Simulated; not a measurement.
**MgBe2I6: balancing the decomposition**

These are results of an electronic-structure code, DFT PBE, scalar-relativistic, plane waves, PAW, not measurements. All cells share a 420 eV cutoff and Γ-centred k meshes spaced at most about 0.3 Å⁻¹ (2π included). No spin polarisation.

Energies over the elements count from the elements' standard structures at the same level, with no fitted energy shifts.

All energies are static (0 K, no zero-point motion). Weakly bound directions are ill-defined at this level, which has no dispersion term (MgBe2I6 R-3, BeI2 Ibam, MgI2 P-3m1). These runs have no spin–orbit coupling, which can matter for I. The reference form of I is held partly by dispersion forces, which this level lacks.

A trial structure of MgBe2I6 (reached from: perovskite family, tilts a-a-a-, rock-salt order on the B sites; relaxed: space group R-3 (No. 148), a = 7.229 Å, c = 24.673 Å) has a formation energy of -0.659 eV/atom. At its composition the lowest mixture among the elements and 5 reference phases computed alike (others may be missing) consists of these:

```json
{"phase": "BeI2 (Ibam)", "source": "COD", "ΔE_f (eV/atom)": "-0.582"}
{"phase": "MgI2 (P-3m1)", "source": "COD", "ΔE_f (eV/atom)": "-1.068"}
```

Problem. Write the balanced decomposition and find its energy per atom, per formula unit and per mole of formula units.

Solution. Balancing Mg, Be and I gives MgBe2I6 → 2 BeI2 + MgI2. The left side holds 9 atoms, and the products take 6/9 (BeI2) and 3/9 (MgI2) of them. The mixture therefore lies at 6/9 × (-0.582) + 3/9 × (-1.068) = -0.744 eV/atom. The reaction energy is -0.744 − (-0.659) = -0.085 eV/atom. Times 9 atoms that is -0.765 eV per MgBe2I6, and times 96.485 it is -74 kJ per mole of MgBe2I6. Decomposition is downhill, so the trial structure is unstable against this mixture.
